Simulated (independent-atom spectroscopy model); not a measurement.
## X-ray reflectivity of C / InP

Calculated: specular X-ray reflectivity by Parratt recursion with Névot-Croce roughness and Henke factors; no beam divergence or background; θ is the grazing angle of incidence, not 2θ. Photon energy 6930.3 eV; layers from the top.

```
layer  density (g/cm³)  thickness (nm)  roughness of its top (nm)
    C             2.04            2.13                       0.71
  InP             4.81       substrate                        0.2
```

| θ (°) | log₁₀ R |
| --- | --- |
| 0.1 | -0.02 |
| 0.15 | -0.03 |
| 0.2 | -0.05 |
| 0.25 | -0.07 |
| 0.3 | -0.13 |
| 0.35 | -0.41 |
| 0.4 | -0.98 |
| 0.45 | -1.37 |
| 0.5 | -1.68 |
| 0.55 | -1.95 |
| 0.6 | -2.19 |
| 0.65 | -2.41 |
| 0.7 | -2.62 |
| 0.75 | -2.83 |
| 0.8 | -3.03 |
| 0.85 | -3.22 |
| 0.9 | -3.42 |
| 0.95 | -3.62 |
| 1 | -3.81 |
| 1.05 | -4.00 |
| 1.1 | -4.18 |
| 1.15 | -4.35 |
| 1.2 | -4.48 |
| 1.25 | -4.58 |
| 1.3 | -4.64 |
| 1.35 | -4.66 |
| 1.4 | -4.67 |
| 1.45 | -4.67 |
| 1.5 | -4.66 |
| 1.55 | -4.66 |
| 1.6 | -4.66 |
| 1.65 | -4.66 |
| 1.7 | -4.67 |
| 1.75 | -4.69 |
| 1.8 | -4.71 |
| 1.85 | -4.73 |
| 1.9 | -4.75 |
| 1.95 | -4.78 |
| 2 | -4.82 |
| 2.05 | -4.85 |
| 2.1 | -4.89 |
| 2.15 | -4.93 |
| 2.2 | -4.97 |
| 2.25 | -5.02 |
| 2.3 | -5.06 |
| 2.35 | -5.11 |
| 2.4 | -5.15 |
| 2.45 | -5.20 |
| 2.5 | -5.25 |
| 2.55 | -5.30 |

The reflectivity stays below one half from 0.35° on. Away from its ends the grid shows no minima deeper than 0.02 in log₁₀ R, and log₁₀ R is -5.3 at 2.55°.
